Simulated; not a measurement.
# TaRe: what symmetry allows forces and stress to be

```
CELL_PARAMETERS angstrom
1.56773 -2.40218 0.00000
1.56773 2.40218 0.00000
0.00000 0.00000 4.42863
ATOMIC_POSITIONS crystal
Ta 0.47816 0.52184 0.50000
Re 0.02184 0.97816 0.00000
```

Level of theory: DFT PBE, scalar-relativistic, plane waves, PAW.

Plane waves to 420 eV, a k mesh through Γ of 16×16×10 on the computed 2-atom cell and Gaussian smearing (0.10 eV); no spin polarisation.

This distorted cell has space group Amm2, with 4 operations.

**Question.** Without a calculation: in which directions can each atom feel a force?

**Answer.** A force must be left unchanged by every operation that keeps its atom in place, so it lies in the space that those operations leave fixed. Atoms that the group maps onto each other feel forces of one size.
```csv
atom,site symmetry,operations at the site,equivalent to atom,allowed force (Cartesian)
Ta1,mm2,4,1,"along (0.00, 1.00, 0.00)"
Re2,mm2,4,2,"along (0.00, 1.00, 0.00)"
```

That leaves 2 independent force components of 6, tied by 1 condition that the forces sum to zero, so 1 remains. A relaxation in this cell that keeps the symmetry moves the atoms in these directions alone.

**Question.** And the stress tensor?

**Answer.** It must be invariant under the point group, which leaves 3 independent components: yz, xz, xy vanish.

**Question.** Do the computed values obey this?

**Answer.** Yes. Forces (eV/Å):
```
Ta1  0.000 -1.273  0.000
Re2  0.000  1.273  0.000
```

Stress (GPa, compression positive, xx yy zz yz xz xy): 2.02 -11.61 1.56 0.00 0.00 0.00. The program imposes the same operations on density, forces and stress, so this confirms the analysis and is no independent test of the calculation.

Spin–orbit coupling is left out, which can shift energies with elements as heavy as these.

Timing: the PBE single point behind this (2 atoms in its input) took 19 s of wall time on one thread (processor not recorded). The command was `dft run input.yaml --threads 1 --pin off --max-ram 1331MiB --backend cpu --events-out ev --progress --plain --runs-dir out`. The program was a development build.
